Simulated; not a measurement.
A starting guess for NiGe:

```xyz
8
Lattice="5.4417 0.0000 0.0000 0.0000 3.3016 0.0000 0.0000 0.0000 6.1286" Properties=species:S:1:pos:R:3 pbc="T T T"
Ni     2.7513     0.8254     4.2606
Ni     0.0305     0.8254     4.9323
Ni     2.6904     2.4762     1.8680
Ni     5.4113     2.4762     1.1963
Ge     3.7434     0.8254     0.4265
Ge     1.0225     0.8254     2.6377
Ge     1.6984     2.4762     5.7020
Ge     4.4192     2.4762     3.4908
```
Starting moments (μB, in the order of the atoms Ni Ni Ni Ni Ge Ge Ge Ge): 2.0 2.0 2.0 2.0 0.0 0.0 0.0 0.0.

Task: What pressure and largest force component does r²SCAN in a plane-wave PAW code find here?

Result: -5.1 GPa and 0.31 eV/Å.

Task: Cell and atoms are relaxed under the start's symmetry. What changes?

Result: The volume shrinks by 3.5 % and the energy changes by -30 meV/atom; space group Pnma. Structure at the end of this first relaxation, on a coarse k-mesh:
```xyz
8
Lattice="5.2718 0.0000 0.0000 0.0000 3.4695 0.0000 0.0000 0.0000 5.8095" Properties=species:S:1:pos:R:3 pbc="T T T"
Ni     2.6632     0.8674     4.0253
Ni     0.0273     0.8674     4.6890
Ni     2.6086     2.6021     1.7842
Ni     5.2445     2.6021     1.1205
Ge     3.6374     0.8674     0.5045
Ge     1.0015     0.8674     2.4003
Ge     1.6344     2.6021     5.3051
Ge     4.2703     2.6021     3.4092
```

The cell was relaxed with r²SCAN under the symmetry of its start. The workflow began spin-polarised and lost its moments.

Potentials: the later of the program's two PAW sets.
